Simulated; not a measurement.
Problem. Each is relaxed and computed with PBE (plane waves, PAW). Which is the only one with a gap?
(A) SiC, 4H polytype
(B) SiNi, Pnma (Si on 4c, Ni on 4c)
(C) TiSi2, Fddd (Ti on 8b, Si on 16f)
(D) CoSi2, fluorite or antifluorite type

Solution. A, SiC, 4H polytype. SiC: gap 2.22 eV (indirect); CoSi2: metal; TiSi2: metal; SiNi: metal. All cells were relaxed under the symmetry of their starts (and spin orders); stability against distortions was not tested throughout. Rows with no word on spin ran without spin polarisation.

Potentials: the earlier of the program's two PAW sets.
